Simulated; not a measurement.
## rocksalt-structured LiAt

Computed with an electronic-structure code (plane waves, PAW, 600 eV cutoff): PBEsol, scalar-relativistic, no spin polarisation, Γ-centred 10×10×10 mesh; PAW files: the program's generated set soft_2.

```
Li At
1.0
     0.00000    3.04895    3.04895
     3.04895    0.00000    3.04895
     3.04895    3.04895    0.00000
Li At
1 1
Direct
  0.50000 0.50000 0.50000
  0.00000 0.00000 0.00000
```

The cell came from substitution into a structure type; whether the compound takes it is for experiment to say.

Masses typed (u): At 210.0.

(1) What is the high-frequency dielectric tensor ε∞ (density-functional perturbation theory, local fields included)?

(2) What is the static dielectric tensor, the lattice's part included?

(3) Give the Born effective charges (a third of the trace, site by site).

(4) Where do the optical modes lie for q → 0 along (0.00, 0.00, 1.00), with the long-range field?

(5) Where do the optical modes lie for q → 0 along (0.00, 1.00, 0.00), with the long-range field?

(6) Sketch the imaginary part of the dielectric function for independent particles (no excitons, no local fields), averaged over directions.

Answers:

(1) 5.19 (isotropic)

(2) 14.78 (isotropic)

(3) Li 1.35; At -1.35 e.

(4) 157 (×2), 265 cm⁻¹.

(5) 157 (×2), 265 cm⁻¹.

(6) On a grid of 0.25 eV up to 12 eV it peaks at 5.25 eV with ε2 = 16.9; the gap on the mesh is 2.79 eV, and the smallest direct one, where absorption can begin, 2.80 eV.
| ħω (eV) | ε2 |
| --- | --- |
| 0.00 | 0.00 |
| 0.50 | 0.00 |
| 1.00 | 0.00 |
| 1.50 | 0.00 |
| 2.00 | 0.00 |
| 2.50 | 0.00 |
| 3.00 | 0.58 |
| 3.50 | 1.17 |
| 4.00 | 4.74 |
| 4.50 | 7.11 |
| 5.00 | 8.51 |
| 5.50 | 14.19 |
| 6.00 | 7.49 |
| 6.50 | 8.94 |
| 7.00 | 8.21 |
| 7.50 | 5.71 |
| 8.00 | 4.32 |
| 8.50 | 3.43 |
| 9.00 | 2.55 |
| 9.50 | 1.99 |
| 10.00 | 1.48 |
| 10.50 | 1.36 |
| 11.00 | 0.95 |
| 11.50 | 0.74 |
| 12.00 | 0.69 |

An ε∞ of 5.19 means a refractive index of √ε∞ = 2.28 below the gap, far above the lattice modes.

With one infrared-active mode the Lyddane–Sachs–Teller relation ties the modes to the static constant, ε0 = 14.78, which is built from the same mode and Born charges: ω_LO = ω_TO √(ε0/ε∞) = 156.9 × √(14.78/5.19) = 265 cm⁻¹, and the run has a mode at 265 cm⁻¹.

The mean Born charge of Li is 1.35 against a formal +1. It exceeds the formal charge because moving the ion changes its mixing with the anions' p states, and electrons flow along the bond.

Semilocal functionals make the gap too small and so ε∞ somewhat too large. Spin–orbit coupling, which matters for such heavy elements, is left out. The cutoff lies a little under the one recommended for one of the datasets.

Wall times: PBEsol single point (2 atoms), 25 s; PBEsol phonon run, 2.3 min. They ran on 4 threads (processor not recorded). Each time covers all that its run computed. The program was a development build.
